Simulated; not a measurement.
CuI (wurtzite, P6_3mc), PBE (plane waves, PAW), all energies at zero smearing, with the estimated change up to a 700 eV cutoff added, with one set of potentials and settings (totals compare only within such a set). Cell of 4 atoms (2 Cu, 2 I): -28276.732 eV.

| element | reference phase | E (eV/atom) |
|---|---|---|
| Cu | Fm-3m, 1 atoms in the cell | -6625.1757 |
| I | Cmce, 4 atoms in the cell | -7512.9095 |

Formation energy per atom, worked out: (-28276.732 − 2×(-6625.1757) − 2×(-7512.9095))/4 = -0.140 eV/atom (-14 kJ per mol of atoms), at 0 K, without zero-point energy or fitted corrections.

The first step of the workflow began from a Materials Project structure, measured or hypothetical; the Crystallography Open Database files this formula in space group No. 186, but the cells were not matched. It is not the phase usual at ambient conditions (space group No. 216). The cell was relaxed with PBE under the symmetry of its start; whether a distortion lowers the energy is not shown. No spin polarisation was allowed. The references are the lowest solids computed at this level, not always the standard phases. Spin–orbit coupling is left out wherever it is not named.

Potentials: the later of the program's two PAW sets.
